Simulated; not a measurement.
With DFT-r²SCAN with PAW potentials, ZrO2 in the orthorhombic phase (Pnma; Zr on 4c, O on 4c, O on 4c) relaxes to a = 7.675 Å, b = 3.447 Å, c = 5.419 Å. O on 4c has 3 nearest neighbours from 2.07 Å (trigonal pyramidal). Against the elements it lies at -3.69 eV/atom, with no fitted shifts.

The Kohn–Sham gap is 4.68 eV (indirect). The screened hybrid HSE06 puts the gap at 5.80 eV. Gap from r²SCAN with spin–orbit coupling: 4.68 eV. The electron mass is 1.1, 1.5, 6.0 mₑ (principal values). The hole mass is 1.3, 3.2, 4.2 mₑ (principal values).

The bulk modulus is 1660 kbar. Bader charges are Zr +2.68, O -1.36 to -1.31 e.

The first step of the workflow began from a Materials Project structure, measured or hypothetical; the Crystallography Open Database copy checked does not list it. It is not the phase usual at ambient conditions (space group No. 14). The cell was relaxed with r²SCAN under the symmetry of its start; its stability against distortions is not shown here. No spin polarisation was allowed. The references are the lowest solids computed at this level, not always the standard phases (solids in place of the gases). Scalar-relativistic: spin–orbit coupling is off unless named, which matters more the heavier the elements.

Potentials: the later of the program's two PAW sets.
